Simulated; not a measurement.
In PBEsol (plane waves, PAW), CuRhO2 in the trigonal phase (R-3m; Cu on 3a, Rh on 3b, O on 6c) relaxes to a = 3.071 Å, c = 16.915 Å. Cu has 2 nearest neighbours from 1.82 Å (linear); Rh has 6 nearest neighbours from 2.03 Å (octahedral). Against the elements it lies at -0.62 eV/atom, with no fitted shifts.

It is gapped at this level: 0.66 eV (indirect). HSE06 on the same cell gives 2.30 eV. Gap from PBEsol with spin–orbit coupling: 0.67 eV. Electrons at the band edge weigh 0.36, 0.55, 0.94 mₑ (principal values). The hole mass is 1.2, 1.8, 5.7 mₑ (principal values).

The bulk modulus is 1730 kbar. Perturbation theory gives ε∞ = 12.5 (xx = yy), 11.1 (zz). Born charges are Cu +0.65, Rh +2.68, O -1.67 e. Bader charges are Cu +0.57, Rh +1.26, O -0.92 e.

The workflow started from a Materials Project entry (that database holds measured and hypothetical structures alike); the Crystallography Open Database files this formula in space group No. 166, but the cells were not matched. Whether it is the stable phase at ambient conditions was not checked. The cell was relaxed with PBEsol under the symmetry of its start; its stability against distortions is not shown here. The run is not spin-polarised. No Hubbard U is applied. The references are the lowest solids computed at this level, not always the standard phases (solids in place of the gases). Scalar-relativistic: spin–orbit coupling is off unless named, which matters more the heavier the elements.

Potentials: the later of the program's two PAW sets.
